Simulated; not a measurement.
**CuWN2 and its competing phases**

Computed with an electronic-structure code, DFT PBE, scalar-relativistic, plane waves, PAW. Settings: cutoff 420 eV, Γ-centred meshes spaced at most about 0.3 Å⁻¹, and about 0.25 Å⁻¹ or finer for metals (2π included), Gaussian smearing. No spin polarisation.

Energies over the elements count from the elements' standard structures at the same level (N₂ as a molecule), with no fitted energy shifts.

Temperature and zero-point effects are left out. These runs have no spin–orbit coupling, which can matter for W.

The competitors are the elements and 6 reference phases of this chemical system (from databases or known types: Cu3N, W2N, W2N3, W3N4, WN, WN2), relaxed at the same level; other known phases may be missing.

The candidate was reached from: DyErTe2 type (P4/mmm).

```cif
data_structure
_symmetry_space_group_name_H-M 'P4/mmm'
_symmetry_Int_Tables_number 123
_cell_length_a 3.0620
_cell_length_b 3.0620
_cell_length_c 4.1867
_cell_angle_alpha 90.000
_cell_angle_beta 90.000
_cell_angle_gamma 90.000
_cell_volume 39.25
loop_
_atom_site_label
_atom_site_type_symbol
_atom_site_symmetry_multiplicity
_atom_site_Wyckoff_symbol
_atom_site_fract_x
_atom_site_fract_y
_atom_site_fract_z
_atom_site_occupancy
Cu1 Cu 1 d 0.50000 0.50000 0.50000 1
W1 W 1 a 0.00000 0.00000 0.00000 1
N1 N 1 b 0.00000 0.00000 0.50000 1
N2 N 1 c 0.50000 0.50000 0.00000 1
```

Question: Is it stable, and against what?

Answer: Not stable. Its formation energy is 0.357 eV/atom. The lowest competing mixture at this composition is this:

| phase | space group | source | share of atoms | ΔE_f (eV/atom) |
| --- | --- | --- | --- | --- |
| Cu | - | element | 0.2500 | -0.0001 |
| N₂ gas | - | element | 0.1250 | 0.000 |
| W2N3 | Cm (No. 8) | Materials Project | 0.6250 | -0.440 |

The lowest database cell of Cu (-0.0001) lies slightly below the reference, hence the non-zero entry.

The mixture lies at -0.275 eV/atom, and the candidate lies 0.63 eV/atom above it. The candidate matches no cell in the subsets of the Crystallography Open Database and the Materials Project at hand. Such a cell could exist only far from equilibrium.
